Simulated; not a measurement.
Ce3Bi4Pd3:
```xyz
20
Lattice="-4.9479 4.9479 4.9479 4.9479 -4.9479 4.9479 4.9479 4.9479 -4.9479" Properties=species:S:1:pos:R:3 pbc="T T T"
Ce     0.0000     2.4740     3.7109
Ce     0.0000     7.4219     1.2370
Ce     3.7109     0.0000     2.4740
Ce     1.2370     0.0000     7.4219
Ce     2.4740     3.7109     0.0000
Ce     7.4219     1.2370     0.0000
Bi     1.6181     6.5661    -1.6181
Bi     4.0921     0.8558    -0.8558
Bi     3.3298     3.3298     3.3298
Bi     0.8558    -0.8558     4.0921
Bi     6.5661    -1.6181     1.6181
Bi    -0.8558     4.0921     0.8558
Bi    -1.6181     1.6181     6.5661
Bi     0.8558     0.8558     0.8558
Pd    -2.4740     3.7109     4.9479
Pd     1.2370     4.9479     2.4740
Pd     2.4740     1.2370     4.9479
Pd     3.7109     4.9479    -2.4740
Pd     4.9479    -2.4740     3.7109
Pd     4.9479     2.4740     1.2370
```

Relaxed with PBEsol. Special points in fractions of this cell's reciprocal vectors: Γ (0.000, 0.000, 0.000); H (0.500, -0.500, 0.500); N (0.000, 0.000, 0.500); P (0.250, 0.250, 0.250).

Task: List the band energies nearest the valence-band maximum at these points for plane-wave PAW PBEsol.

Result: In eV from the valence-band maximum; about four levels below and three above (degenerate sets whole), none deeper than 8.9 eV; points with the same levels are listed once.

| k | below | above |
|---|---|---|
| Γ | -0.40 -0.40 -0.40 -0.18 -0.18 -0.18 | 0.22 0.22 0.22 0.22 |
| H | 0.00 0.00 0.00 0.00 | 0.29 0.29 0.29 0.29 0.29 0.29 |
| N | -0.32 -0.32 -0.13 -0.13 | 0.25 0.25 0.25 0.25 |
| P | -0.41 -0.41 -0.35 -0.35 | 0.25 0.25 0.25 0.25 |

Space group I-43d. The workflow started from a Materials Project entry (that database holds measured and hypothetical structures alike); the Crystallography Open Database copy checked does not list it. Whether it is the stable phase at ambient conditions was not checked. The cell was relaxed with PBEsol under the symmetry of its start; of distortions, only those at the zone centre were tested. The run is not spin-polarised. The 4f shell is in the valence. No Hubbard U is applied. Spin–orbit coupling is left out wherever it is not named.

Potentials: the later of the program's two PAW sets.
